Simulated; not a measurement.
The relaxed structure here is a generated cell of Al2Cu: the first start was made by placing the elements on the sites of a structure type, and the end was not matched to a known phase here, so it may be hypothetical. Known forms of Al2Cu include space group No. 140.

One stationary structure of Al$_{2}$Cu. The numbers are results of r2SCAN (plane waves to 500 eV, PAW, scalar-relativistic), not measurements.

```
CELL_PARAMETERS angstrom
      4.80501     0.00000     0.00000
      0.00000     4.80501     0.00000
      0.00000     0.00000     8.31101
ATOMIC_POSITIONS crystal
  Cu 0.26816 0.26816 0.00000
  Cu 0.76816 0.23184 0.75000
  Cu 0.23184 0.76816 0.25000
  Cu 0.73184 0.73184 0.50000
  Al 0.10670 0.26810 0.29180
  Al 0.60670 0.23190 0.45820
  Al 0.39330 0.76810 0.95820
  Al 0.89330 0.73190 0.79180
  Al 0.73190 0.89330 0.20820
  Al 0.23190 0.60670 0.54180
  Al 0.76810 0.39330 0.04180
  Al 0.26810 0.10670 0.70820
```

Task: Find the space group and the Wyckoff positions (tolerance 0.01 Å).

Result: Space group P4₁2₁2 (No. 92); a = b = 4.805 Å, c = 8.311 Å, α = β = γ = 90.00°

```
atom  site  symmetry       x       y       z
----  ----  --------  ------  ------  ------
Cu      4a       ..2  0.2682  0.2682  0.0000
Al      8b         1  0.1067  0.2681  0.2918
```

Task: Give the shortest distances between elements (the closest pairs, up to four, under 3.6 Å).

Result: Al–Cu 2.50 Å; Al–Al 2.64 Å; Cu–Cu 3.18 Å.

| Property | Result |
|---|---|
| Volume per atom | 15.99 Å³ |
| Band gap | no gap (metallic) |
| Density of states at the Fermi level | about 0.41 states/eV/atom (0.05 eV Fermi–Dirac broadening, 8×8×5 k-mesh) |

No spin polarisation in the result.

The run could not lose the symmetry of its start, so the end can be a saddle point.
